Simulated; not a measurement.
TbHg:
```
CELL_PARAMETERS angstrom
      3.70783     0.00000     0.00000
      0.00000     3.70783     0.00000
      0.00000     0.00000     3.70783
ATOMIC_POSITIONS crystal
  Tb 0.50000 0.50000 0.50000
  Hg 0.00000 0.00000 0.00000
```
The run started spin-polarised and ended ferromagnetic.

Relaxed with r²SCAN. Special points in fractions of this cell's reciprocal vectors: Γ (0.000, 0.000, 0.000); X (0.000, 0.500, 0.000); M (0.500, 0.500, 0.000); R (0.500, 0.500, 0.500).

Q: List the band energies nearest the Fermi level at these points for plane-wave PAW r²SCAN.

A: In eV from the Fermi level; about four levels below and three above (degenerate sets whole), none deeper than 8.9 eV; … stands for higher levels left out; points with the same levels are listed once.

```json
[
 {"k": "Γ ↑", "below": "-5.94 -5.94 -5.94 -4.67 -0.11 -0.11", "above": "4.39 4.39 4.39"},
 {"k": "X ↑", "below": "-5.06 -4.63 -3.98 -0.38", "above": "1.23 1.23 4.12"},
 {"k": "M ↑", "below": "-4.73 -4.70 -0.49 -0.49", "above": "0.22 3.25 3.25"},
 {"k": "R ↑", "below": "-2.10 -2.10 -2.10 -1.69", "above": "5.13 5.13 …"},
 {"k": "Γ ↓", "below": "-7.48 -7.48 -7.48 -1.07", "above": "0.19 0.19 0.19"},
 {"k": "X ↓", "below": "-7.43 -4.96 -3.10 -1.04", "above": "0.18 0.30 0.30"},
 {"k": "M ↓", "below": "-4.62 -1.14 -0.10 -0.10", "above": "0.18 0.18 0.32"},
 {"k": "R ↓", "below": "-1.70 -1.70 -1.70 -0.45", "above": "0.20 0.20 0.20"}
]
```

Space group Pm-3m (CsCl type). The workflow started from a Materials Project entry (that database holds measured and hypothetical structures alike); the Crystallography Open Database files this formula in space group No. 221, but the cells were not matched. Whether it is the stable phase at ambient conditions was not checked. Symmetry was held in the r²SCAN relaxation; its stability against distortions is not shown here. The final state is ferromagnetic, the only order run, not a proven ground state. The cell computed holds one magnetic atom, so no antiferromagnetic order was within reach. The 4f shell is in the valence, and the state reached may lie above the lowest one. Other orbital occupations within this spin state were not tried. No Hubbard U is applied. Spin–orbit coupling is left out wherever it is not named.

Potentials: the later of the program's two PAW sets.
